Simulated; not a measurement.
A run. Input:

Input:
```yaml
crystal:
  lattice:
    - [4.1907, 0.0, 0.0]
    - [0.0, 4.1907, 0.0]
    - [0.0, 0.0, 4.1907]
  atoms:
    - { symbol: Mo, position: [0.0, 0.5, 0.5] }
    - { symbol: Mo, position: [0.5, 0.0, 0.5] }
    - { symbol: Mo, position: [0.5, 0.5, 0.0] }
    - { symbol: C, position: [0.5, 0.0, 0.0] }
    - { symbol: C, position: [0.0, 0.5, 0.0] }
    - { symbol: C, position: [0.0, 0.0, 0.5] }
kpoints:
  mp_grid: { grid: [6, 6, 6] }
hamiltonian:
  xc: r2scan
  pseudopotentials: { paw: { folder: ./paw }, kind: paw }
scf:
  occupations: { method: gaussian, width: 0.05 }
relax:
  f_tol: 0.02
  max_steps: 150
  cell: {}
output: { eigenvalues: true }
```

Output (shortened):

```
Pseudopotential: Mo, paw, valence charge 14
Pseudopotential: C, paw, valence charge 4
Functional definition: r2SCAN
Crystal: 6 atoms, lattice volume = 73.597 Å³
Basis set: ecut = 500 eV, 1863 PW (Γ), exchange–correlation on 128×128×128 points (64 copies of the dense FFT grid, shifted against one another)
Bands: 33, of which v1, the nominal top of the filled ones, is band 27 counted from 1 (26 counted from 0)
Symmetry: 48 space group operations
Space group: Pm-3m (ITA 221), of the structure as read, at distance tolerance 4.2e-5 Å
k-points: 20 of 216
SCF iter   1: F=—  HF=-15660.152851 eV  |F-HF|=—  |Δ(HF+E_count)|=         —  Δρ=1.91e-1  dr2=4.20e1  dr2_τ=2.83e0  ethr=3.10e-3  ⟨swp⟩=5.8  Hψ=2469  notcnv=0  defer=2
preconditioner: auto → Kerker (q_TF=auto, 2.591 Å⁻¹)
SCF iter   2: F=—  HF=-15653.655126 eV  |F-HF|=—  |Δ(HF+E_count)|=    6.50e0  Δρ=5.47e-2  dr2=1.75e0  dr2_τ=2.02e0  ethr=3.10e-3  ⟨swp⟩=3.0  Hψ=1544  notcnv=0  defer=25
SCF iter   3: F=—  HF=-15653.623235 eV  |F-HF|=—  |Δ(HF+E_count)|=   3.19e-2  Δρ=3.30e-2  dr2=5.70e-1  dr2_τ=1.83e-2  ethr=3.10e-3  ⟨swp⟩=2.1  Hψ=870  notcnv=0  defer=26
SCF iter   4: F=—  HF=-15653.612916 eV  |F-HF|=—  |Δ(HF+E_count)|=   1.03e-2  Δρ=5.78e-3  dr2=3.16e-2  dr2_τ=1.39e-3  ethr=1.05e-3  ⟨swp⟩=2.6  Hψ=1135  notcnv=0  defer=28
SCF iter   5: F=—  HF=-15653.613285 eV  |F-HF|=—  |Δ(HF+E_count)|=   3.69e-4  Δρ=2.30e-3  dr2=8.20e-3  dr2_τ=3.20e-4  ethr=5.84e-5  ⟨swp⟩=2.1  Hψ=1072  notcnv=0  defer=26
SCF iter   6: F=—  HF=-15653.613628 eV  |F-HF|=—  |Δ(HF+E_count)|=   3.43e-4  Δρ=6.69e-4  dr2=8.37e-4  dr2_τ=1.39e-5  ethr=1.52e-5  ⟨swp⟩=2.0  Hψ=765  notcnv=0  defer=26
SCF iter   7: F=—  HF=-15653.613611 eV  |F-HF|=—  |Δ(HF+E_count)|=   1.66e-5  Δρ=1.40e-4  dr2=2.01e-5  dr2_τ=4.38e-7  ethr=1.55e-6  ⟨swp⟩=1.9  Hψ=850  notcnv=0  defer=26
SCF iter   8: F=—  HF=-15653.613613 eV  |F-HF|=—  |Δ(HF+E_count)|=   1.95e-6  Δρ=3.38e-5  dr2=1.16e-6  dr2_τ=1.59e-8  ethr=3.71e-8  ⟨swp⟩=2.0  Hψ=927  notcnv=0  defer=26
SCF iter  10: F=-15653.613613 eV  HF=-15653.613613 eV  |F-HF|=2.57e-9  |Δ(HF+E_count)|=   6.48e-9  Δρ=2.96e-6  dr2=7.26e-9  dr2_τ=7.32e-10  ethr=1.85e-10  ⟨swp⟩=4.2  Hψ=2137  notcnv=0
SCF 1 converged in 10 iterations: F = -15653.613613 eV  dr2 = 7.26e-9
relax step   1: F+E_penalty+E_count = -15653.61361328 eV  Δ(F+E_penalty+E_count) = +0.000e0 eV  max|allowed force component| = 0.0 eV/Å  Δτ_max = 0.0000 Å  P = +1.417 GPa  Ω = 73.597 Å³  (10 SCF iters, dr2 threshold 1.00e-7 eV, accepted)
Crystal: 6 atoms, lattice volume = 74.114 Å³
iter 1 solved again at ethr=2.76e-6 eV; its pass at ethr=3.10e-3 eV (dr2=1.49e-3 eV) is discarded
SCF iter   1: F=—  HF=-15653.611027 eV  |F-HF|=—  |Δ(HF+E_count)|=         —  Δρ=1.12e-3  dr2=1.27e-3  dr2_τ=2.65e-3  ethr=2.76e-6  ⟨swp⟩=2.0  Hψ=3380  notcnv=0
preconditioner: auto → Kerker (q_TF=auto, 2.588 Å⁻¹)
SCF iter   2: F=—  HF=-15653.614954 eV  |F-HF|=—  |Δ(HF+E_count)|=   3.93e-3  Δρ=5.06e-4  dr2=1.79e-4  dr2_τ=2.97e-5  ethr=2.34e-6  ⟨swp⟩=2.0  Hψ=1139  notcnv=0
SCF iter   3: F=—  HF=-15653.614944 eV  |F-HF|=—  |Δ(HF+E_count)|=   1.04e-5  Δρ=1.74e-4  dr2=3.10e-5  dr2_τ=2.62e-6  ethr=3.32e-7  ⟨swp⟩=2.0  Hψ=939  notcnv=0
SCF iter   4: F=—  HF=-15653.614946 eV  |F-HF|=—  |Δ(HF+E_count)|=   1.84e-6  Δρ=1.07e-4  dr2=9.98e-6  dr2_τ=4.25e-7  ethr=5.74e-8  ⟨swp⟩=2.1  Hψ=893  notcnv=0
SCF iter   5: F=—  HF=-15653.614946 eV  |F-HF|=—  |Δ(HF+E_count)|=   1.39e-7  Δρ=4.91e-5  dr2=2.69e-6  dr2_τ=1.66e-7  ethr=1.85e-8  ⟨swp⟩=2.0  Hψ=956  notcnv=0
SCF iter   6: F=—  HF=-15653.614946 eV  |F-HF|=—  |Δ(HF+E_count)|=   1.36e-7  Δρ=3.21e-5  dr2=1.16e-6  dr2_τ=2.50e-8  ethr=4.98e-9  ⟨swp⟩=1.0  Hψ=660  notcnv=0
SCF iter   7: F=-15653.614946 eV  HF=-15653.614946 eV  |F-HF|=3.24e-8  |Δ(HF+E_count)|=   1.30e-7  Δρ=7.35e-6  dr2=5.32e-8  dr2_τ=7.90e-10  ethr=1.11e-9  ⟨swp⟩=4.1  Hψ=2010  notcnv=0
SCF 2 converged in 7 iterations: F = -15653.614946 eV  dr2 = 5.32e-8
relax step   2: F+E_penalty+E_count = -15653.61494550 eV  Δ(F+E_penalty+E_count) = -1.332e-3 eV  max|allowed force component| = 0.0 eV/Å  Δτ_max = 0.0000 Å  P = -0.509 GPa  Ω = 74.114 Å³  energy of the carried Pulay correction = -1.127e-4 eV  (7 SCF iters, …
Crystal: 6 atoms, lattice volume = 73.976 Å³
iter 1 solved again at ethr=2.06e-7 eV; its pass at ethr=3.10e-3 eV (dr2=1.11e-4 eV) is discarded
SCF iter   1: F=—  HF=-15653.614922 eV  |F-HF|=—  |Δ(HF+E_count)|=         —  Δρ=3.04e-4  dr2=9.37e-5  dr2_τ=1.85e-4  ethr=2.06e-7  ⟨swp⟩=2.0  Hψ=3294  notcnv=0
preconditioner: auto → Kerker (q_TF=auto, 2.589 Å⁻¹)
SCF iter   2: F=—  HF=-15653.615196 eV  |F-HF|=—  |Δ(HF+E_count)|=   2.74e-4  Δρ=1.34e-4  dr2=1.24e-5  dr2_τ=2.23e-6  ethr=1.73e-7  ⟨swp⟩=2.0  Hψ=1136  notcnv=0
SCF iter   3: F=—  HF=-15653.615196 eV  |F-HF|=—  |Δ(HF+E_count)|=   2.61e-7  Δρ=4.69e-5  dr2=2.12e-6  dr2_τ=1.78e-7  ethr=2.29e-8  ⟨swp⟩=2.0  Hψ=933  notcnv=0
SCF iter   4: F=—  HF=-15653.615196 eV  |F-HF|=—  |Δ(HF+E_count)|=   1.48e-7  Δρ=2.76e-5  dr2=6.65e-7  dr2_τ=2.83e-8  ethr=1.11e-9  ⟨swp⟩=4.8  Hψ=2373  notcnv=0
SCF iter   5: F=-15653.615196 eV  HF=-15653.615196 eV  |F-HF|=1.55e-7  |Δ(HF+E_count)|=   1.19e-8  Δρ=1.44e-5  dr2=2.27e-7  dr2_τ=1.46e-8  ethr=1.11e-9  ⟨swp⟩=5.0  Hψ=2560  notcnv=0
SCF 3 converged in 5 iterations: F = -15653.615196 eV  dr2 = 2.27e-7
relax step   3: F+E_penalty+E_count = -15653.61519577 eV  Δ(F+E_penalty+E_count) = -2.503e-4 eV  max|allowed force component| = 0.0 eV/Å  Δτ_max = 0.0000 Å  P = -0.004 GPa  Ω = 73.976 Å³  energy of the carried Pulay correction = -8.281e-5 eV  (5 SCF iters, …
Crystal: 6 atoms, lattice volume = 73.976 Å³
iter 1 solved again at ethr=7.69e-8 eV; its pass at ethr=3.10e-3 eV (dr2=4.15e-5 eV) is discarded
SCF iter   1: F=—  HF=-15653.615269 eV  |F-HF|=—  |Δ(HF+E_count)|=         —  Δρ=2.09e-5  dr2=2.28e-7  dr2_τ=7.55e-8  ethr=7.69e-8  ⟨swp⟩=3.5  Hψ=4490  notcnv=0
preconditioner: auto → Kerker (q_TF=auto, 2.589 Å⁻¹)
SCF iter   2: F=—  HF=-15653.615270 eV  |F-HF|=—  |Δ(HF+E_count)|=   7.12e-7  Δρ=9.43e-6  dr2=1.87e-8  dr2_τ=1.95e-8  ethr=4.22e-10  ⟨swp⟩=2.0  Hψ=1018  notcnv=0
SCF iter   3: F=—  HF=-15653.615270 eV  |F-HF|=—  |Δ(HF+E_count)|=   2.40e-7  Δρ=4.22e-6  dr2=7.59e-9  dr2_τ=2.48e-9  ethr=3.47e-11  ⟨swp⟩=2.2  Hψ=990  notcnv=0
SCF iter   4: F=—  HF=-15653.615270 eV  |F-HF|=—  |Δ(HF+E_count)|=   4.39e-8  Δρ=9.59e-7  dr2=9.30e-10  dr2_τ=5.81e-11  ethr=1.41e-11  ⟨swp⟩=2.2  Hψ=1027  notcnv=0
SCF iter   5: F=-15653.615270 eV  HF=-15653.615270 eV  |F-HF|=5.46e-12  |Δ(HF+E_count)|=   1.06e-9  Δρ=2.02e-7  dr2=3.10e-11  dr2_τ=3.53e-12  ethr=1.00e-12  ⟨swp⟩=3.3  Hψ=2699  notcnv=0
SCF 4 converged in 5 iterations: F = -15653.615270 eV  dr2 = 3.10e-11
relax step   4: F+E_penalty+E_count = -15653.61526987 eV  Δ(F+E_penalty+E_count) = -7.410e-5 eV  max|allowed force component| = 0.0 eV/Å  Δτ_max = 0.0000 Å  P = -0.004 GPa  Ω = 73.976 Å³  stress off target by 4.01e-3 GPa  SCF on the basis re-selected at this …
basis re-selected at this cell: Δ(F+E_penalty+E_count) = -7.410e-5 eV, ΔP =  0.000 GPa vs the last step
the relaxation is at rest under the 48 symmetry operations that the run kept from its start: a minimum is not shown …
SCF converged after 5 iterations
Stability not checked: this state was not tested for a lower state beside it, because too few of the mixer's solves of this state at the end of the SCF gave a …
Free energy (F): -15653.615270 eV
Harris-Foulkes:  -15653.615270 eV  (|F-HF|=5.46e-12)
Internal energy: -15653.607890 eV  (E = F + TS)
E sigma→0 (E₀):  -15653.611580 eV
Entropy (-TS):   -0.007380 eV (-1.230 meV/atom)
Fermi energy:    15.244614 eV
--- Per-component energies (eV) ---
  E_band       = -341.711372
  E_kinetic    = 1509.696155
  E_local      = -3206.286732  (includes V_loc(G=0)·N_el)
  E_nonlocal   = 512.127529
  E_hartree    = 1103.735596
  E_xc         = -647.632185
  E_vxc        = -921.129284  (∫ρ·V_xc dr)
  E_paw        = -9986.024377  (= ΣΔE_a)
  E_vpaw       = -502.171754  (= ΣTr[D̂ρ^β])
  E_aug_tail   = 0.000085  (compensation charges beyond the density's cutoff)
  E_vtau       = 58.581402  (kinetic-family band-sum trace: ∫τ·v_τ [+ j·A + Jᵃ·Aᵃ] dr)
  E_ewald      = -4938.486036
  E_core_change = -0.737925  (= ΣΔE_core)
  E_smearing   = -0.007380  (= −TS)
  E_closure    = 0.000000  (closes the sum)
  Σ components = -15653.615270   (vs F -15653.615270, Δ=0.00e0)
  [band-id]    e_kinetic+e_local+e_nonlocal+2·e_hartree+e_vxc+e_vpaw+e_augmentation_tail+e_vtau = -341.711407   (vs E_band -341.711372, Δ=-3.59e-5)
--- Forces (eV/Å), atoms counted from 1 ---
  atom   1  Mo     0.00000000     0.00000000     0.00000000
  atom   2  Mo     0.00000000     0.00000000     0.00000000
  atom   3  Mo     0.00000000     0.00000000     0.00000000
  atom   4  C      0.00000000     0.00000000     0.00000000
  atom   5  C      0.00000000     0.00000000     0.00000000
  atom   6  C      0.00000000     0.00000000     0.00000000
  max |Σ_I F_I| component: 0.0 eV/Å
--- Stress (GPa, compression-positive) ---
       -0.004008       0.000000       0.000000
        0.000000      -0.004008       0.000000
        0.000000       0.000000      -0.004008
  P = ⅓ Tr σ = -0.0040 GPa (-0.040 kbar)
--- Band table (eV; the first three rows and the last of 20) ---
  k-point 0: bands = ["-47.6234", "-47.4801", "-47.4801", "-21.2408", "-21.2408", "-21.2408", "-20.9672", "-20.9672", "-20.9672", "-20.5230", "-20.5230", "-20.5230", "1.9957", "3.6901", "3.6901", "10.3608", "12.1309", "12.1309", "12.1309", "12.5831", …
  k-point 1: bands = ["-47.6150", "-47.4886", "-47.4801", "-21.2189", "-21.2189", "-21.2108", "-20.9745", "-20.9745", "-20.9708", "-20.5622", "-20.5387", "-20.5387", "2.2222", "3.6946", "3.9381", "10.5928", "11.7517", "11.7517", "11.8951", "12.2240", …
  k-point 2: bands = ["-47.5933", "-47.5104", "-47.4800", "-21.1653", "-21.1653", "-21.1367", "-20.9977", "-20.9977", "-20.9781", "-20.6546", "-20.5713", "-20.5713", "2.7614", "3.6850", "4.5361", "10.3868", "11.3533", "11.3535", "11.3535", "11.5947", …
  k-point 19: bands = ["-47.5276", "-47.5276", "-47.5276", "-21.3432", "-21.3432", "-21.3432", "-21.2139", "-20.7076", "-20.7076", "-20.7076", "-20.4484", "-20.4484", "5.7999", "5.7999", "5.7999", "8.3311", "9.1297", "9.1297", "9.1297", "9.7349", "9.7349", …
--- Relaxed structure (3 steps of the walk, 3 accepted, 1 SCFs on fresh bases) ---
  F+E_penalty+E_count = -15653.61526987 eV   max|allowed force component| = 0.0 eV/Å   (the final SCF, on the basis selected at the relaxed cell)
  cell:  # Å, volume = 73.9763 Å³
    - [4.1978876962072365, 0.0, 0.0]
    - [0.0, 4.1978876962072365, 0.0]
    - [0.0, 0.0, 4.1978876962072365]
  atoms:
    - { symbol: Mo, position: [0.0, 0.49999999999999994, 0.49999999999999994] }
    - { symbol: Mo, position: [0.49999999999999994, 0.0, 0.49999999999999994] }
    - { symbol: Mo, position: [0.49999999999999994, 0.49999999999999994, 0.0] }
    - { symbol: C, position: [0.49999999999999994, 0.0, 0.0] }
    - { symbol: C, position: [0.0, 0.49999999999999994, 0.0] }
    - { symbol: C, position: [0.0, 0.0, 0.49999999999999994] }
```

Cost: roughly 22 core-seconds on shared cores.

The start of the workflow was typed in or built on a structure type; neither database checked (COD, Materials Project) lists it. Its standing as an ambient phase is unchecked. The r²SCAN relaxation kept the symmetry of its start; its stability against distortions is not shown here. The run is not spin-polarised. Its formation energy is positive at this level, so the cell may be metastable or incomplete. Scalar-relativistic: spin–orbit coupling is off unless named, which matters more the heavier the elements.

Potentials: the earlier of the program's two PAW sets. The files were generated under PBE; for other functionals the program regenerates the frozen cores, and for LDA and PBEsol the local potential too.

The program is a plane-wave DFT code.
